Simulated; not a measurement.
AlGa3N4 in space group Pm (No. 6; Pearson symbol mP8) under volume change, plane-wave PAW PBEsol, shape and atoms relaxed at each volume.

| V (Å³/atom) | E − E(relaxed) (meV/atom) | P (GPa) | gap on the k-mesh (eV) |
|---|---|---|---|
| 10.142 | 63.8 | 22.10 | 3.01 |
| 10.476 | 26.8 | 13.55 | 2.79 |
| 10.811 | 6.3 | 6.24 | 2.57 |
| 11.145 | 0.0 | 0.00 | 2.36 |
| 11.479 | 5.7 | -5.33 | 2.16 |
| 11.814 | ? | ? | ? |
| 12.148 | ? | ? | ? |

**Question.** Some entries are withheld; supply them.

**Answer.** 
- 11.814, E − E(relaxed) (meV/atom): 21.7
- 11.814, P (GPa): -9.88
- 11.814, gap on the k-mesh (eV): 1.96
- 12.148, E − E(relaxed) (meV/atom): 46.5
- 12.148, P (GPa): -13.75
- 12.148, gap on the k-mesh (eV): 1.77

**Question.** What does a third-order Birch–Murnaghan fit give for V₀, B₀ and B′?

**Answer.** V₀ = 11.15 Å³/atom, B₀ = 192 GPa, B′ = 4.2.

**Question.** How does the gap respond to pressure near equilibrium?

**Answer.** dE_g/d ln V ≈ -6.9 eV, so dE_g/dP = −(dE_g/d ln V)/B₀ ≈ 36 meV/GPa (for the gap sampled on this mesh).

The workflow started from a Materials Project entry (that database holds measured and hypothetical structures alike); the Crystallography Open Database copy checked does not list it. With Al and Ga taken as one species the cell has the higher symmetry P6_3mc, so it may be an ordered model of a mixed-site phase. Its standing as an ambient phase is unchecked. The cell was relaxed with PBEsol under the symmetry of its start; of distortions, only those at the zone centre were tested. Spin–orbit coupling is left out wherever it is not named.

Potentials: the later of the program's two PAW sets.
